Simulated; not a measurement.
Total density of states per atom from PBEsol in a plane-wave PAW code, in 0.25 eV bins, energy from the valence-band maximum:

```csv
E (eV),states/eV/atom
-7.85,0.00
-7.60,0.00
-7.35,0.00
-7.10,0.00
-6.85,0.06
-6.60,0.71
-6.35,0.52
-6.10,0.35
-5.85,0.33
-5.60,0.28
-5.35,0.28
-5.10,0.29
-4.85,0.28
-4.60,0.32
-4.35,0.37
-4.10,0.58
-3.85,0.41
-3.60,0.00
-3.35,0.00
-3.10,0.00
-2.85,0.88
-2.60,0.86
-2.35,0.85
-2.10,0.74
-1.85,1.27
-1.60,1.69
-1.35,1.52
-1.10,1.03
-0.85,0.43
-0.60,0.24
-0.35,0.08
-0.10,0.02
0.15,0.00
0.40,0.00
0.65,0.00
0.90,0.00
1.15,0.00
1.40,0.00
1.65,0.00
1.90,0.00
2.15,0.00
2.40,0.04
2.65,0.09
2.90,0.15
3.15,0.22
3.40,0.26
3.65,0.32
3.90,0.34
4.15,0.29
4.40,0.29
4.65,0.28
4.90,0.31
5.15,0.41
5.40,0.30
5.65,0.37
5.90,0.58
6.15,0.43
6.40,0.11
6.65,0.02
6.90,0.25
```

Q: Which compound is it?
A. KIO3, R3m (K on 3a, I on 3a, O on 9b)
B. CaO, rock salt
C. ZnCdO2, P3m1 (Zn on 1a, Cd on 1c, O on 1c, O on 1a)
D. Si2N2O, Cmc2_1 (Si on 8b, N on 8b, O on 4a)

A: A, KIO3, R3m (K on 3a, I on 3a, O on 9b). Top 1 eV of the valence band: O 2p 81 %, I 5p 8 %, I 5s 7 %. Bottom 1 eV of the conduction band: I 5p 56 %, O 2p 29 %, O 2s 9 %, outside the projected shells 5 %. Projections are on Löwdin-orthogonalised atomic valence shells; empty p or d shells of many metals are not among them.

The workflow started from a Materials Project entry (that database holds measured and hypothetical structures alike); the Crystallography Open Database files this formula in space group No. 160, but the cells were not matched. Its standing as an ambient phase is unchecked. The cell was relaxed with PBEsol under the symmetry of its start; its stability against distortions is not shown here. Scalar-relativistic: spin–orbit coupling is off unless named, which matters more the heavier the elements.

Potentials: the later of the program's two PAW sets.
